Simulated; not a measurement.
The relaxed structure here is a generated cell of TiC: the first start was made by placing the elements on the sites of a structure type, and the end was not matched to a known phase here, so it may be hypothetical. Known forms of TiC include space group No. 225.

The end point of a relaxation of TiC. Space group P6₃/mmc (No. 194), NiAs type. The numbers are results of PBEsol (plane waves to 420 eV, PAW, scalar-relativistic), not measurements.

Space group P6₃/mmc (No. 194); a = 3.011 Å, b = 3.011 Å, c = 5.342 Å, α = 90.00°, β = 90.00°, γ = 120.00°

```csv
atom,site,symmetry,x,y,z
Ti,2a,-3m.,0.0000,0.0000,0.0000
C,2d,-6m2,0.6667,0.3333,0.2500
```

```yaml
volume_per_atom: 10.49 Å³
density: 4.74 g/cm³
band_gap: zero (metallic)
Density of states at the Fermi level: about 0.25 states/eV/atom (0.05 eV Fermi–Dirac broadening, 18×18×9 k-mesh)
shortest_distances: C–Ti 2.19 Å; Ti–Ti 2.67 Å; C–C 3.01 Å
k-mesh: 18×18×9
```

Band energies at high-symmetry points (eV from the Fermi level; labels of this space group; no spin-orbit coupling), from −5 eV up to 1.1 eV:

```json
[
 {"point": "Γ", "energies": "-2.19 -2.19 -1.11"},
 {"point": "M", "energies": "-3.48 -2.46 -2.34 -1.31 -1.00 0.57"},
 {"point": "K", "energies": "-4.08 -4.08 -3.73 -2.45 -2.45 -0.47"},
 {"point": "A", "energies": "-2.86 -2.86 -1.11 -1.11 -1.11 -1.11"},
 {"point": "L", "energies": "-4.52 -4.52 -1.99 -1.99 -1.37 -1.37 0.67 0.67"},
 {"point": "H", "energies": "-4.05 -4.05 -2.48 -2.48 -2.20 -2.20"}
]
```

No spin polarisation in the result.

The run could not lose the symmetry of its start; a randomly shaken copy of 8 atoms returns to this structure.
